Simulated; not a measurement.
Given:

HgTe:
```cif
data_Hg3Te3
_chemical_formula_sum 'Hg3 Te3'
_space_group_name_H-M_alt 'P3121'
_space_group_IT_number 152
_space_group_name_Hall 'P 31 2"'
_cell_length_a 4.67542
_cell_length_b 4.67542
_cell_length_c 10.38681
_cell_angle_alpha 90.000
_cell_angle_beta 90.000
_cell_angle_gamma 120.000
loop_
_atom_site_label
_atom_site_type_symbol
_atom_site_symmetry_multiplicity
_atom_site_Wyckoff_symbol
_atom_site_fract_x
_atom_site_fract_y
_atom_site_fract_z
_atom_site_occupancy
Hg1 Hg 3 a 0.30858 0.30858 0.00000 1
Te1 Te 3 b 0.48900 0.48900 0.50000 1
```

This is the r²SCAN-relaxed structure.

All from r²SCAN (plane waves, PAW), unless another level is named. Estimate the Bader charges.

Hg +0.17, Te -0.17 e.

Space group P3_121. The first step of the workflow began from a Materials Project structure, measured or hypothetical; the Crystallography Open Database copy checked does not list it. It is not the phase usual at ambient conditions (space group No. 216). The cell was relaxed with r²SCAN under the symmetry of its start; its stability against distortions is not shown here. Scalar-relativistic: spin–orbit coupling is off unless named, which matters more the heavier the elements.

Potentials: the later of the program's two PAW sets.
